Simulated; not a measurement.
The relaxed structure here is a generated cell of NbAs: the first start was made by a random draw of sites in a space group, and the end was not matched to a known phase here, so it may be hypothetical.

The end point of a relaxation of NbAs. Space group C2/m (No. 12). Calculation: PBE (plane waves to 420 eV, PAW, scalar-relativistic).

```xyz
6
Lattice="4.6738 -2.8383 0.0000 4.6738 2.8383 0.0000 -2.2762 0.0000 4.7459" Properties=species:S:1:pos:R:3 pbc="T T T"
As    -1.1381     0.0000     2.3729
As     2.3369     1.4192     0.0000
As     2.3369    -1.4192     0.0000
Nb     3.5357     0.0000     2.3729
Nb     1.1988     1.4192     2.3729
Nb     1.1988    -1.4192     2.3729
```

```yaml
volume_per_atom: 20.99 Å³
band_gap: no gap (metallic)
Density of states at the Fermi level: about 0.85 states/eV/atom (0.05 eV Fermi–Dirac broadening, 10×10×10 k-mesh)
shortest_distances: As–Nb 2.63 Å; Nb–Nb 2.73 Å; As–As 2.84 Å
k-mesh: 10×10×10
```

Band energies at high-symmetry points (eV from the Fermi level; labels of this space group; no spin-orbit coupling), from −5 eV up to 2.2 eV:

| point | energies |
|---|---|
| Γ | -4.05 -3.91 -3.73 -2.77 -2.59 -2.51 -2.43 -1.68 -1.60 -0.74 -0.44 0.59 1.19 1.46 1.71 1.93 2.12 |
| C | -4.76 -4.58 -4.07 -3.56 -3.28 -1.81 -1.76 -1.68 -1.32 -1.01 -0.94 -0.39 0.08 0.90 1.18 1.25 1.37 1.90 2.10 |
| C2 | -4.76 -4.58 -4.07 -3.56 -3.28 -1.81 -1.76 -1.68 -1.32 -1.01 -0.94 -0.39 0.08 0.90 1.18 1.25 1.37 1.90 2.10 |
| Y2 | -3.60 -3.46 -2.86 -2.71 -2.41 -2.22 -1.29 -0.54 -0.29 -0.01 0.42 0.56 0.80 0.95 1.34 1.76 1.86 |
| M2 | -4.95 -4.84 -3.88 -2.57 -2.27 -0.60 -0.24 -0.17 0.14 0.15 0.18 0.38 0.63 0.85 1.60 1.62 |
| D | -4.39 -3.76 -3.44 -2.75 -2.12 -1.79 -1.44 -0.86 -0.62 -0.27 0.34 0.74 1.45 1.71 1.76 1.92 |
| D2 | -4.39 -3.76 -3.44 -2.75 -2.12 -1.79 -1.44 -0.86 -0.62 -0.27 0.34 0.74 1.45 1.71 1.76 1.92 |
| A | -4.59 -4.25 -3.58 -2.94 -2.56 -2.50 -2.21 -2.15 -2.04 -1.40 -1.17 0.18 1.19 1.50 1.92 1.97 |

No spin polarisation in the result.

The run could not lose the symmetry of its start, so the end can be a saddle point.

All atoms sit on sites fixed by symmetry, so only the cell could relax.
